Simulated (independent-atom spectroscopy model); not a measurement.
# Simulated characterisation of CsYbS₂

Density 4.99 g/cm³ (from a DFT-relaxed cell); formula mass 370 g/mol; mass fractions Cs 35.9 %, Yb 46.8 %, S 17.3 %.

**X-ray fluorescence.** Simulated primary fluorescence of a thick homogeneous sample (Sherman equation, xraylib cascade cross sections); no secondary enhancement or detector response. Only a fixed set of main lines is modelled (Kα, Kβ; from Sc Lℓ, Lη, Lα, Lβ1-4,6,15, Lγ1-3; from Gd Mα and Mβ, which are rough), and Siegbahn partners within 80 eV are merged at their weighted mean. Lines under 1 keV or 0.3 % are left out.

Conditions: 17.479 keV photons, incidence 30°, take-off 60° from the surface.

| energy (keV) | assignment | relative intensity | depth (μm) |
| --- | --- | --- | --- |
| 1.521 | Yb Mα1,2 | 2.4 | 0.74 |
| 1.570 | Yb Mβ | 0.47 | 0.53 |
| 2.307 | S Kα1,2 | 0.65 | 0.84 |
| 4.285 | Cs Lα1,2 | 8.4 | 2.8 |
| 4.620 | Cs Lβ1 | 5.8 | 3.2 |
| 4.690 | Cs Lβ3,4 | 3.6 | 3.3 |
| 4.935 | Cs Lβ2,15 | 1.7 | 3.7 |
| 5.281 | Cs Lγ1 | 0.88 | 3.2 |
| 5.549 | Cs Lγ2,3 | 0.75 | 3.1 |
| 6.545 | Yb Lℓ | 3.5 | 4.1 |
| 7.411 | Yb Lα1,2 | 100.0 | 5.2 |
| 7.580 | Yb Lη | 1.7 | 5.4 |
| 8.313 | Yb Lβ4 | 13.7 | 6.4 |
| 8.402 | Yb Lβ1 | 75.7 | 6.5 |
| 8.456 | Yb Lβ6 | 1.3 | 6.5 |
| 8.537 | Yb Lβ3 | 19.0 | 6.6 |
| 8.757 | Yb Lβ2,15 | 22.8 | 6.9 |
| 9.780 | Yb Lγ1 | 13.1 | 6.3 |
| 10.121 | Yb Lγ2,3 | 7.3 | 5.8 |

The depth is the 1/e sampling depth of each line in this geometry.

**Photon attenuation.** Mixture-rule values, computed from tabulated elemental coefficients (Elam et al. 2002): photoabsorption, coherent and incoherent scattering.

| hν (keV) | μ/ρ (cm²/g) | half-value layer (mm) | photo (%) | coherent (%) | incoherent (%) |
| --- | --- | --- | --- | --- | --- |
| 31.9 | 10.88 | 0.128 | 92.1 | 6.9 | 1.0 |
| 50 | 7.268 | 0.191 | 93.2 | 5.2 | 1.5 |
| 80 | 4.654 | 0.298 | 93.7 | 3.8 | 2.4 |
| 100 | 2.613 | 0.532 | 91.1 | 4.6 | 4.3 |
| 111 | 1.999 | 0.695 | 89.4 | 5.1 | 5.5 |
| 140.5 | 1.106 | 1.26 | 84.3 | 6.0 | 9.6 |
| 661.7 | 0.08463 | 16.4 | 19.1 | 4.3 | 76.6 |
| 790 | 0.07343 | 18.9 | 14.8 | 3.5 | 81.7 |

**X-ray optical constants.** Computed refractive index n = 1 − δ + iβ (Henke tables, independent atoms, no near-edge structure). The attenuation length counts photoabsorption alone, and no critical angle is given where β exceeds 0.3 δ.

| hν (eV) | δ | β | attenuation length (μm) | critical angle (°) |
| --- | --- | --- | --- | --- |
| 72 | 1.723e-02 | 1.566e-02 | 0.0875 | – |
| 277 | 4.566e-03 | 3.453e-03 | 0.103 | – |
| 524.9 | 1.744e-03 | 7.903e-04 | 0.238 | – |
| 1486.7 | 2.558e-04 | 7.927e-05 | 0.837 | – |
| 2293.2 | 1.419e-04 | 4.421e-05 | 0.973 | – |
| 2984.3 | 9.057e-05 | 2.204e-05 | 1.50 | 0.771 |
| 7870 | 1.355e-05 | 1.318e-06 | 9.52 | 0.298 |
| 21200 | 1.949e-06 | 7.344e-08 | 63.4 | 0.113 |

The total electron density is 1.27 per Å³.
